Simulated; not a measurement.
Ce (fcc (Cu type), space group No. 225) at seven volumes, the unnamed program at the LDA level (PAW), scaled uniformly. One row is withheld.

```tsv
V (Å³/atom)	P (GPa)
21.016	6.63
21.709	4.00
22.402	?
23.094	0.00
23.787	-1.55
24.480	-2.88
25.173	-4.04
```

**Question.** Fit the shown pressures and predict the withheld one.

**Answer.** P = (3/2)B₀(x^(7/2) − x^(5/2))[1 + (3/4)(B′ − 4)(x − 1)] with x = (V₀/V)^(2/3). Least squares on the six rows gives V₀ = 23.094 Å³/atom, B₀ = 56.6 GPa, B′ = 4.52. At V = 22.402, x = 1.0205 and P = 1.84 GPa. The run itself gave 1.82 GPa.

Space group Fm-3m (fcc (Cu type)). The LDA relaxation kept the symmetry of its start. The workflow began spin-polarised and lost its moments. The volume lies over 15 % below that of the usual cell of this phase: another minimum, or an error of the functional. The 4f shell is in the valence. No Hubbard U is applied. Spin–orbit coupling is left out wherever it is not named.

Potentials: the later of the program's two PAW sets.
